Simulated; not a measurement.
Input:

Input:
```yaml
crystal:
  lattice:
    - [3.4516010602, 0.0, 0.0]
    - [-1.7258005301, 2.9891742018, 0.0]
    - [0.0, 0.0, 45.0]
  periodic: [true, true, false]
  atoms:
    - { symbol: P, position: [0.3333333333, 0.6666666667, 0.398584] }
    - { symbol: Ge, position: [0.6666666667, 0.3333333333, 0.4193968] }
    - { symbol: P, position: [0.6666666667, 0.3333333333, 0.4683279] }
    - { symbol: W, position: [0.0, 0.0, 0.5] }
    - { symbol: P, position: [0.6666666667, 0.3333333333, 0.5316721] }
    - { symbol: Ge, position: [0.6666666667, 0.3333333333, 0.5806032] }
    - { symbol: P, position: [0.3333333333, 0.6666666667, 0.601416] }
kpoints:
  mp_grid: { grid: [12, 12, 1] }
basis: { xc_grid: 2 }
hamiltonian:
  xc: pbe
  pseudopotentials: { kind: paw }
scf:
  occupations: { method: gaussian, width: 0.05 }
relax:
  f_tol: 0.02
  max_steps: 150
  cell: {}
output:
  eigenvalues: true
```

Output (shortened):

```
Pseudopotential: P, paw, valence charge 5
Pseudopotential: Ge, paw, valence charge 14
Pseudopotential: W, paw, valence charge 14
Functional definition: PBE
Crystal: 7 atoms, lattice volume = 464.285 Å³
Basis set: ecut = 420 eV, 8995 PW (Γ), exchange–correlation on 48×48×640 points (8 copies of the dense FFT grid, shifted against one another)
Bands: 38, of which v1, the nominal top of the filled ones, is band 31 counted from 1 (30 counted from 0)
Symmetry: 12 space group operations
Space group: P-6m2 (ITA 187), of the structure as read, at distance tolerance 7.7e-5 Å
k-points: 19 of 144 (time reversal used)
SCF 1 converged in 11 iterations: F = -21997.527387 eV  dr2 = 2.05e-11
relax step   1: F+E_penalty+E_count = -21997.52738688 eV  Δ(F+E_penalty+E_count) = +0.000e0 eV  max|allowed force component| = 2.438e0 eV/Å  Δτ_max = 0.0000 Å  P = +14.956 N/m  Ω = 464.285 Å³  fix = [c, alpha, beta]  reactions: c +0.000 N/m  (11 SCF iters, …
Crystal: 7 atoms, lattice volume = 480.223 Å³
Basis set: ecut = 420 eV, 9337 PW (Γ), exchange–correlation on 48×48×640 points (8 copies of the dense FFT grid, shifted against one another)
SCF 2 converged in 9 iterations: F = -21998.268632 eV  dr2 = 5.62e-8
relax step   2: F+E_penalty+E_count = -21998.26863213 eV  Δ(F+E_penalty+E_count) = -7.412e-1 eV  max|allowed force component| = 4.700e-1 eV/Å  Δτ_max = 0.1945 Å  P = +3.980 N/m  Ω = 480.223 Å³  energy of the carried Pulay correction = -9.515e-4 eV  fix = [c, …
Crystal: 7 atoms, lattice volume = 489.858 Å³
Basis set: ecut = 420 eV, 9469 PW (Γ), exchange–correlation on 48×48×640 points (8 copies of the dense FFT grid, shifted against one another)
SCF 3 converged in 7 iterations: F = -21998.322827 eV  dr2 = 2.60e-7
relax step   3: F+E_penalty+E_count = -21998.32282660 eV  Δ(F+E_penalty+E_count) = -5.419e-2 eV  max|allowed force component| = 1.243e-1 eV/Å  Δτ_max = 0.0388 Å  P = +0.387 N/m  Ω = 489.858 Å³  energy of the carried Pulay correction = -1.511e-3 eV  fix = [c, …
Crystal: 7 atoms, lattice volume = 490.386 Å³
Basis set: ecut = 420 eV, 9481 PW (Γ), exchange–correlation on 48×48×640 points (8 copies of the dense FFT grid, shifted against one another)
SCF 4 converged in 6 iterations: F = -21998.325263 eV  dr2 = 5.54e-7
relax step   4: F+E_penalty+E_count = -21998.32526285 eV  Δ(F+E_penalty+E_count) = -2.436e-3 eV  max|allowed force component| = 2.906e-2 eV/Å  Δτ_max = 0.0191 Å  P = +0.057 N/m  Ω = 490.386 Å³  energy of the carried Pulay correction = -1.542e-3 eV  fix = [c, …
Crystal: 7 atoms, lattice volume = 490.837 Å³
SCF 5 converged in 5 iterations: F = -21998.325305 eV  dr2 = 5.02e-8
relax step   5: F+E_penalty+E_count = -21998.32530497 eV  Δ(F+E_penalty+E_count) = -4.212e-5 eV  max|allowed force component| = 7.111e-4 eV/Å  Δτ_max = 0.0012 Å  P = -0.023 N/m  Ω = 490.837 Å³  energy of the carried Pulay correction = -1.567e-3 eV  fix = [c, …
Crystal: 7 atoms, lattice volume = 490.837 Å³
SCF 6 converged in 9 iterations: F = -21998.327289 eV  dr2 = 8.53e-12
relax step   6: F+E_penalty+E_count = -21998.32728925 eV  Δ(F+E_penalty+E_count) = -1.984e-3 eV  max|allowed force component| = 4.297e-4 eV/Å  Δτ_max = 0.0000 Å  P = +0.007 N/m  Ω = 490.837 Å³  fix = [c, alpha, beta]  reactions: c +0.000 N/m  stress off …
SCF converged after 9 iterations
Free energy (F): -21998.327289 eV
Harris-Foulkes:  -21998.327289 eV  (|F-HF|=2.97e-9)
Internal energy: -21998.327289 eV  (E = F + TS)
E sigma→0 (E₀):  -21998.327289 eV
Fermi energy:    -5.089120 eV
--- Per-component energies (eV) ---
  E_band       = -1377.101164
  E_kinetic    = 953.155217
  E_local      = -245769.389203  (includes V_loc(G=0)·N_el)
  E_nonlocal   = 975.656661
  E_hartree    = 121928.874738
  E_xc         = -663.112351
  E_vxc        = -609.863253  (∫ρ·V_xc dr)
  E_paw        = -14881.666417  (= ΣΔE_a)
  E_vpaw       = -784.409949  (= ΣTr[D̂ρ^β])
  E_aug_tail   = 0.000562  (compensation charges beyond the density's cutoff)
  E_ewald      = 115458.153503
  E_smearing   =  0.000000  (= −TS)
  E_closure    =  0.000000  (closes the sum)
  Σ components = -21998.327289   (vs F -21998.327289, Δ=0.00e0)
--- Forces (eV/Å), atoms counted from 1 ---
  atom   1  P      0.00000000     0.00000000    -0.00042974
  atom   2  Ge     0.00000000     0.00000000    -0.00015115
  atom   3  P      0.00000000     0.00000000    -0.00025387
  atom   4  W      0.00000000     0.00000000     0.00000000
  atom   5  P      0.00000000     0.00000000     0.00025387
  atom   6  Ge     0.00000000     0.00000000     0.00015115
  atom   7  P      0.00000000     0.00000000     0.00042974
  max |Σ_I F_I| component: 1.50e-16 eV/Å
--- 2D stress c σ (N/m, compression-positive) ---
        0.006678       0.000000       0.000000
        0.000000       0.006678       0.000000
        0.000000       0.000000       0.000000
  P = ½ c Tr σ = 0.0067 N/m
--- Band table (eV; the first three rows and the last of 19) ---
  k-point 0: bands = ["-79.1407", "-43.4348", "-43.4348", "-43.2515", "-29.9590", "-29.9590", "-29.9590", "-29.9590", "-29.9538", "-29.9537", "-29.9223", "-29.9223", "-29.9223", "-29.9223", "-18.8932", "-18.7737", "-17.6696", "-15.6900", "-12.6353", …
  k-point 1: bands = ["-79.1405", "-43.4422", "-43.4366", "-43.2503", "-29.9601", "-29.9601", "-29.9579", "-29.9579", "-29.9525", "-29.9524", "-29.9228", "-29.9228", "-29.9220", "-29.9220", "-18.7986", "-18.6791", "-17.5758", "-15.6503", "-12.5697", …
  k-point 2: bands = ["-79.1399", "-43.4624", "-43.4415", "-43.2472", "-29.9628", "-29.9628", "-29.9553", "-29.9553", "-29.9495", "-29.9495", "-29.9241", "-29.9241", "-29.9209", "-29.9209", "-18.5189", "-18.3983", "-17.3068", "-15.5389", "-12.4048", …
  k-point 18: bands = ["-79.1372", "-43.5195", "-43.5033", "-43.2325", "-29.9666", "-29.9666", "-29.9518", "-29.9518", "-29.9387", "-29.9387", "-29.9218", "-29.9218", "-29.9211", "-29.9211", "-16.2384", "-15.6157", "-15.2415", "-15.2412", "-14.0107", …
--- Relaxed structure (5 steps of the walk, 5 accepted, 1 SCFs on fresh bases) ---
  F+E_penalty+E_count = -21998.32728925 eV   max|allowed force component| = 4.297e-4 eV/Å   (the final SCF, on the basis selected at the relaxed cell)
  cell:  # Å, volume = 490.8374 Å³
    - [3.548928578664307, 0.0, 0.0]
    - [-1.7744642893321536, 3.0734623053398904, 0.0]
    - [0.0, 0.0, 45.0]
  atoms:
    - { symbol: P, position: [0.33333333333333326, 0.6666666666666666, 0.39299797622279753] }
    - { symbol: Ge, position: [0.6666666666666666, 0.33333333333333326, 0.417291096458639] }
    - { symbol: P, position: [0.6666666666666666, 0.33333333333333326, 0.46914704529666734] }
    - { symbol: W, position: [-5.2867763078234667e-17, -4.7580986768957165e-17, 0.5] }
    - { symbol: P, position: [0.6666666666666666, 0.33333333333333326, 0.5308529547033327] }
    - { symbol: Ge, position: [0.6666666666666666, 0.33333333333333326, 0.5827089035413611] }
    - { symbol: P, position: [0.33333333333333326, 0.6666666666666666, 0.6070020237772025] }
```

Cost: roughly 3 core-minutes on shared cores.

The layer was typed in or built on a layer type; whether it exists free-standing was not checked. The cell was relaxed with PBE under the symmetry of its start; whether a distortion lowers the energy is not shown. The run is not spin-polarised. Spin–orbit coupling is left out wherever it is not named.

Potentials: the later of the program's two PAW sets.

The program is a plane-wave DFT code.
